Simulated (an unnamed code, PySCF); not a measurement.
A molecule has these computed properties:

```
Property                                                                                                                                                    Value
---------------------------------------------------------------------------------------------------------------------------------------------------  ------------
dipole moment (PBE/def2-TZVPD, PySCF; gas phase, geometry PBE-D3(BJ)/def2-TZVP)                                                                            2.44 D
dipole moment (B3LYP/def2-TZVPD, PySCF; gas phase, geometry PBE-D3(BJ)/def2-TZVP)                                                                          2.61 D
orbital gap (CAM-B3LYP/def2-TZVPD, PySCF; gas phase, geometry PBE-D3(BJ)/def2-TZVP)                                                                       7.97 eV
atomisation energy De (CCSD(T)/CBS(def2-TZVPPD,def2-QZVPPD), the unnamed code; geometry B3LYP-D3(BJ)/def2-TZVP (unnamed code). Frozen core, no spin-orbit coupling)  472.8 kJ/mol
orbital gap (PBE0/def2-TZVPD, PySCF; gas phase, geometry PBE-D3(BJ)/def2-TZVP)                                                                            5.80 eV
orbital gap (B3LYP/def2-TZVPD, PySCF; gas phase, geometry PBE-D3(BJ)/def2-TZVP)                                                                           5.43 eV
highest occupied level (CAM-B3LYP/def2-TZVPD, PySCF; gas phase, geometry PBE-D3(BJ)/def2-TZVP)                                                           -8.82 eV
highest occupied level (PBE/def2-TZVPD, PySCF; gas phase, geometry PBE-D3(BJ)/def2-TZVP)                                                                 -6.57 eV
dipole moment (CAM-B3LYP/def2-TZVPD, PySCF; gas phase, geometry PBE-D3(BJ)/def2-TZVP)                                                                      2.68 D
```

Q: Identify it.
A. Cl2Ge (SMILES [Cl][Ge][Cl])
B. C2H6Ga+ (SMILES [CH3][Ga+][CH3])
C. ClGa (SMILES [Cl][Ga])
D. H2FGa (SMILES [F][GaH2])

A: C, ClGa (SMILES [Cl][Ga]). The others differ: Cl2Ge (SMILES [Cl][Ge][Cl]) has dipole moment 1.84 D (PBE/def2-TZVPD, PySCF; gas phase, geometry PBE0-D3(BJ)/def2-TZVP) and dipole moment 2.03 D (B3LYP/def2-TZVPD, PySCF; gas phase, geometry PBE0-D3(BJ)/def2-TZVP); C2H6Ga+ (SMILES [CH3][Ga+][CH3]) has highest occupied level -13.11 eV (PBE/def2-TZVPD, PySCF; gas phase, geometry r2SCAN-D4/def2-SVP) and orbital gap 7.69 eV (PBE0/def2-TZVPD, PySCF; gas phase, geometry r2SCAN-D4/def2-SVP); H2FGa (SMILES [F][GaH2]) has orbital gap 9.62 eV (CAM-B3LYP/def2-TZVPD, PySCF; gas phase, geometry B3LYP-D3(BJ)/def2-TZVP) and highest occupied level -10.45 eV (CAM-B3LYP/def2-TZVPD, PySCF; gas phase, geometry B3LYP-D3(BJ)/def2-TZVP).

The unnamed code is a first-principles code.
